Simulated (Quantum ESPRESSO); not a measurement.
Field gradients of MgH$_{2}$ from the PAW reconstruction of the field gradient on a scalar-relativistic PBE ground state (a modified build of Quantum ESPRESSO, JTH datasets). The input of pw.x:

```
&CONTROL
  calculation = 'scf'
  prefix = 'x'
  pseudo_dir = './pseudo'
  outdir = './out'
  tprnfor = .true.
/
&SYSTEM
  ibrav = 0
  nat = 12
  ntyp = 2
  ecutwfc = 60
  ecutrho = 240
  occupations = 'fixed'
  nbnd = 28
/
&ELECTRONS
  conv_thr = 1e-11
/
ATOMIC_SPECIES
Mg 24.305 Mg.GGA_PBE-JTH.UPF
H 1.008 H.GGA_PBE-JTH.UPF
CELL_PARAMETERS angstrom
    4.789230000000     0.000000000000     0.000000000000
    0.000000000000     4.789230000000     0.000000000000
    0.000000000000     0.000000000000     4.789230000000
ATOMIC_POSITIONS crystal
Mg     0.500000000000     0.500000000000     0.000000000000
Mg     0.000000000000     0.500000000000     0.500000000000
Mg     0.000000000000     0.000000000000     0.000000000000
Mg     0.500000000000     0.000000000000     0.500000000000
H      0.151237928393     0.848762071607     0.348762071607
H      0.848762071607     0.151237928393     0.651237928393
H      0.348762071607     0.151237928393     0.848762071607
H      0.651237928393     0.848762071607     0.151237928393
H      0.651237928393     0.651237928393     0.651237928393
H      0.348762071607     0.348762071607     0.348762071607
H      0.848762071607     0.348762071607     0.151237928393
H      0.151237928393     0.651237928393     0.848762071607
K_POINTS automatic
5 5 5 0 0 0
```
The cell was made here from a computed Materials Project entry: H5 and its equivalents moved by 0.04 Å along (-0.58, 0.58, 0.58), space group kept. The parent is MgH2 in Pa-3; whether this form has been observed was not checked. Stability against distortions was not tested.

Vzz is the sum of three terms, each taken along its main axis: the smooth valence density, the ions (nucleus and frozen core) with the augmentation charges of all other spheres, and the all-electron minus smooth density in the atom's own sphere. The split hangs on the datasets.  Cores are frozen. Against all-electron runs on small test molecules, this scheme's |Vzz| missed by −3 to +1 % on H. Mg had no test against all-electron runs.

| site | smooth valence density | ions and other spheres | own sphere | Vzz (a.u.) |
|---|---|---|---|---|
| Mg (atoms 1, 2, 3, 4) | 0.026 | -0.018 | ___ | ___ |
| H (atoms 5, 6, 7, 8, 9, 10, …) | 0.095 | -0.147 | ___ | ___ |

Task: Some entries are withheld; supply them.

Result: 
- Mg (atoms 1, 2, 3, 4), own sphere: 0.081
- Mg (atoms 1, 2, 3, 4), Vzz (a.u.): 0.090
- H (atoms 5, 6, 7, 8, 9, 10, …), own sphere: 0.000
- H (atoms 5, 6, 7, 8, 9, 10, …), Vzz (a.u.): -0.051
